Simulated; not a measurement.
**W$_{2}$ZrC$_{2}$O$_{2}$ as a free-standing sheet: computed properties**

W$_{2}$ZrC$_{2}$O$_{2}$:
```xyz
7
Lattice="3.0043 0.0000 0.0000 -1.5021 2.6018 0.0000 0.0000 0.0000 42.0000" Properties=species:S:1:pos:R:3 pbc="T T F"
O      1.5021     0.8673    17.1016
W      0.0000     1.7345    18.2839
C      1.5021     0.8673    19.5434
Zr     0.0000     0.0000    21.0000
C      0.0000     1.7345    22.4566
W      1.5021     0.8673    23.7161
O      0.0000     1.7345    24.8984
```
Free-standing layer in the xy plane with vacuum along z and no interaction between images.

Method: r²SCAN+D4 in a plane-wave PAW code. Lattice and atoms are relaxed at this level; other levels are named.

Structure:

| Item | Value |
|---|---|
| In-plane lattice | a = 3.004 Å |
| Distance between the outermost nuclei | 7.80 Å |

Electronic structure:

| Property | Value |
|---|---|
| Electronic character | no gap, with almost no states at the Fermi level |
| Work function | 6.38 eV |
| Gap with spin–orbit coupling | about 0.17 eV on the mesh and path |

Charges:

| Quantity | Result |
|---|---|
| Bader charges | O -1.09, W +1.89, C -1.77, Zr +1.94 e |

Space group P-3m1 (ordered double-metal MXene-type). The layer was typed in or built on a layer type; whether it exists free-standing was not checked. The r²SCAN+D4 relaxation kept the symmetry of its start; whether a distortion lowers the energy is not shown. The run is not spin-polarised. No Hubbard U is applied. A small band overlap can be real or an error of a semilocal functional. Scalar-relativistic: spin–orbit coupling is off unless named, which matters more the heavier the elements.

Potentials: the later of the program's two PAW sets.
